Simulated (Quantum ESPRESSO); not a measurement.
H4NF, space group P6₃mc (No. 186):

```yaml
crystal:
  lattice:
    - [4.40767, 0.00000, 0.00000]
    - [-2.20383, 3.81715, 0.00000]
    - [0.00000, 0.00000, 7.13632]
  atoms:
    - { symbol: H, position: [0.53787, 0.07575, 0.92307] }
    - { symbol: H, position: [0.46213, 0.53788, 0.42307] }
    - { symbol: H, position: [0.92425, 0.46213, 0.92307] }
    - { symbol: H, position: [0.46213, 0.92425, 0.42307] }
    - { symbol: H, position: [0.53787, 0.46213, 0.92307] }
    - { symbol: H, position: [0.07575, 0.53788, 0.42307] }
    - { symbol: H, position: [0.33333, 0.66667, 0.22863] }
    - { symbol: H, position: [0.66667, 0.33333, 0.72863] }
    - { symbol: N, position: [0.33333, 0.66667, 0.37471] }
    - { symbol: N, position: [0.66667, 0.33333, 0.87471] }
    - { symbol: F, position: [0.33333, 0.66667, 0.99764] }
    - { symbol: F, position: [0.66667, 0.33333, 0.49764] }
```
The cell comes from the Materials Project (a computed structure). It is H4NF in P6₃mc; whether this form has been observed was not checked. Stability against distortions was not tested. Forces on the atoms reach 0.28 eV/Å at this level.

```csv
site,Wyckoff letter,site symmetry
H1,c,m
H2,b,3m
N,b,3m
F,b,3m
```

Cores are frozen. Against all-electron runs on small test molecules, this scheme's |Vzz| missed by −3 to +1 % on H.

### Question
Where does symmetry force the field gradient to vanish or to be axial, and what does a PBE PAW density (pw.x of a modified build of Quantum ESPRESSO, JTH datasets) with the all-electron reconstruction of Petrilli and co-workers give?

### Answer
```tsv
site	by symmetry	Vzz (a.u.)	η_Q
H1	η is free	0.248	0.00
H2	axial, η = 0 (an axis of order 3 or more)	0.247	0.00
N	axial, η = 0 (an axis of order 3 or more)	under 0.02	–
F	axial, η = 0 (an axis of order 3 or more)	under 0.02	–
```
